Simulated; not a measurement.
MgPt:
```
CELL_PARAMETERS angstrom
      5.02761     0.00000     0.00000
      0.00000     5.02761     0.00000
      0.00000     0.00000     5.02761
ATOMIC_POSITIONS crystal
  Mg 0.15534 0.34466 0.65534
  Mg 0.34466 0.65534 0.15534
  Mg 0.65534 0.15534 0.34466
  Mg 0.84466 0.84466 0.84466
  Pt 0.85295 0.64705 0.35295
  Pt 0.64705 0.35295 0.85295
  Pt 0.35295 0.85295 0.64705
  Pt 0.14705 0.14705 0.14705
```

Relaxed with PBEsol. Special points in fractions of this cell's reciprocal vectors: Γ (0.000, 0.000, 0.000); X (0.000, 0.500, 0.000); M (0.500, 0.500, 0.000); R (0.500, 0.500, 0.500); X1 (0.500, 0.000, 0.000).

List the band energies nearest the Fermi level at these points for the unnamed program at the PBEsol with spin–orbit coupling level (PAW).

In eV from the Fermi level; about four levels below and three above (degenerate sets whole), none deeper than 8.9 eV; points with the same levels are listed once.

```tsv
k	below	above
Γ	-0.45 -0.45 -0.45 -0.45	1.18 1.18 1.21 1.21 1.21 1.21
X	-1.15 -1.15 -0.15 -0.15	0.13 0.13 0.54 0.54
M	-1.13 -1.13 -1.13 -1.13	1.80 1.80 1.80 1.80
R	-1.47 -1.47 -1.47 -1.47 -1.47 -1.47 -1.00 -1.00	0.15 0.15 0.35 0.35 0.35 0.35 0.35 0.35
```

Space group P2_13. The first step of the workflow began from a Materials Project structure, measured or hypothetical; the Crystallography Open Database copy checked does not list it. Mg and Pt are ordered as in the FeSi (B20) type. Its standing as an ambient phase is unchecked. The cell was relaxed with PBEsol under the symmetry of its start. In PBEsol without spin–orbit coupling its shear constant C44 comes out negative (-23 GPa), so the cell is mechanically unstable there; shear constants of metals are sensitive to the k-mesh and smearing. No spin polarisation was allowed.

Potentials: the later of the program's two PAW sets.
